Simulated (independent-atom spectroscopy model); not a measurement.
Model calculation of the specular X-ray reflectivity by Parratt recursion with Névot-Croce roughness and Henke factors; no beam divergence or background; θ is the grazing angle of incidence, not 2θ. Photon energy 6930.3 eV (λ = 1.7890 Å).

**Question.** A film of Sc lies on Si (density 2.33 g/cm³, roughness 0.7 nm). What thickness, density and surface roughness give this curve?

(θ (°), log₁₀ R): (0.080, -0.03), (0.110, -0.04), (0.140, -0.05), (0.170, -0.07), (0.200, -0.10), (0.230, -0.14), (0.260, -0.29), (0.290, -0.75), (0.320, -1.09), (0.350, -1.33), (0.380, -1.64), (0.410, -1.74), (0.440, -1.90), (0.470, -2.15), (0.500, -2.25), (0.530, -2.30), (0.560, -2.49), (0.590, -2.67), (0.620, -2.70), (0.650, -2.76), (0.680, -2.94), (0.710, -3.08), (0.740, -3.08), (0.770, -3.14), (0.800, -3.32), (0.830, -3.45), (0.860, -3.43), (0.890, -3.49), (0.920, -3.66), (0.950, -3.78), (0.980, -3.76), (1.010, -3.80), (1.040, -3.97), (1.070, -4.10), (1.100, -4.08), (1.130, -4.10), (1.160, -4.25), (1.190, -4.40), (1.220, -4.39), (1.250, -4.39), (1.280, -4.53), (1.310, -4.70), (1.340, -4.69), (1.370, -4.68), (1.400, -4.80), (1.430, -4.98), (1.460, -5.00), (1.490, -4.96), (1.520, -5.06), (1.550, -5.26), (1.580, -5.30), (1.610, -5.25), (1.640, -5.33), (1.670, -5.53), (1.700, -5.61), (1.730, -5.55), (1.760, -5.60), (1.790, -5.79), (1.820, -5.92), (1.850, -5.86)

**Answer.** The curve was made with thickness 40.4 nm, density 2.67 g/cm³ and roughness 0.78 nm. In a fit the fringe spacing fixes the thickness, the fringe contrast, and the critical angle where the film's is the higher one, the density, and the decay at high angle the roughness. Three successive clear minima on this grid, from 1.58° to 1.82°, give λ/(2Δsin θ) ≈ 43 nm without a refraction correction.
